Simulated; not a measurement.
# Will Cu and Tl mix in AlCu3?

The calculation used an electronic-structure code, DFT PBEsol, scalar-relativistic, plane waves, PAW. Settings: 420 eV cutoff, 8×8×8 k-mesh, Gaussian smearing of 0.10 eV, no spin polarisation.

Reference structure (relaxed):

```
CELL_PARAMETERS angstrom
-3.63187 3.63187 0.00000
0.00000 3.63187 -3.63187
-3.63187 0.00000 -3.63187
ATOMIC_POSITIONS crystal
Al 0.50000 0.50000 0.50000
Al 0.00000 0.00000 0.00000
Cu 0.00000 0.50000 0.50000
Cu 0.50000 0.00000 0.00000
Cu 0.00000 0.00000 0.50000
Cu 0.50000 0.50000 0.00000
Cu 0.00000 0.50000 0.00000
Cu 0.50000 0.00000 0.50000
```

Tl takes some of the 6 Cu sites (atoms counted from 1 above); cell and atoms relax within the symmetry of each ordered start. Mixing energies are taken at zero smearing, per mixed site, over the two end members in this structure (Pm-3m (221); 11.98 and 25.92 Å³/atom), which needn't be the usual structure of either. At x = 0.167, 0.333, 0.500, 0.833 symmetry holds every atom in place, so bonds can't adjust to the two sizes, and ΔH, Ω and T_c can come out far too high.

Spin-orbit coupling is left out, which matters for the bands and energies of heavy elements.

At x = 0.167 the lowest cell's proportions lie more than 10 % off the line between the end members, so it may have left the parent structure, and then its Ω doesn't describe the solid solution.

The lowest cell of each fraction:

| x(Tl) | sites with Tl | ΔH (meV/site) |
| --- | --- | --- |
| 0.167 | 6 | 250.6 |
| 0.333 | 4 7 | 448.2 |
| 0.500 | 4 6 8 | 476.2 |
| 0.833 | 3 4 6 7 8 | 257.4 |

Problem. Read these as a regular solution, ΔH = Ω x(1 − x). What Ω does each fraction give, and does one Ω describe them?

Solution.
```
x(Tl) x(1 − x)  Ω (meV) ideal entropy (k_B/site)
0.167    0.1389     1804                     0.451
0.333    0.2222     2017                     0.637
0.500    0.2500     1905                     0.693
0.833    0.1389     1854                     0.451
```

A least-squares fit gives Ω = 1922 meV. The values lie close, but as not every cell need have kept the parent structure, that doesn't show that one Ω describes the solid solution.

Problem. What does that say about mixing at finite temperature?

Solution. Ω > 0 means a miscibility gap at low temperature. With ideal entropy the free energy Ωx(1 − x) + k_BT[x ln x + (1 − x) ln(1 − x)] loses its double well at T_c = Ω/2k_B = 11150 K. At 1000 K the spinodal, x(1 − x) = k_BT/2Ω, lies at x = 0.02 and 0.98. The end members differ by 29.4 % in mean lattice spacing, so strain energy is a likely large part of Ω. A T_c this high lies beyond the melting point of nearly every solid, so on this estimate the solids dissolve only a limited amount of each other. The estimate takes small ordered cells for a random alloy and leaves out vibrations, short-range order, melting and other structures, so it gives a scale, not a phase diagram.

Cost: 7 of the runs behind this (PBEsol cell relaxation; inputs of 8 atoms) needed 27 s to 12 min of wall time each (median 4.6 min), on one thread of Arm Neoverse V2. Launch command: `dft run input.yaml --threads 1 --pin off --max-ram 2560MiB --backend cpu --events-out ev --progress --plain --runs-dir out`. The hosts were shared, and the program was a development build.
